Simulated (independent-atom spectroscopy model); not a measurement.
## La₄MgRu: ion backscattering

Material: La₄MgRu, density 6.159 g/cm³ (from a DFT-relaxed cell). Calculated for a thin film: kinematic factor at the mean atomic weight, Rutherford cross section in the laboratory frame with L'Ecuyer screening, area = atoms × cross section. Energy loss, isotope splitting and nuclear resonances are left out, resolution is ideal, and atoms about as light as the ion give no peak.

Conditions: 2 MeV ⁷Li ions, scattering angle 170°.

```tsv
energy (keV)	assignment	relative intensity	kinematic factor	cross section (b/sr)
615	Mg	0.95	0.3074	0.358
1518	Ru	14.9	0.7588	5.61
1636	La	100.0	0.8182	9.41
```

Q: How do the shares of the listed intensity compare with the atomic fractions?

A: La: 86.3 % of the intensity, 66.7 % of the atoms; Ru: 12.9 % of the intensity, 16.7 % of the atoms; Mg: 0.8 % of the intensity, 16.7 % of the atoms. The Rutherford cross section grows roughly as Z².
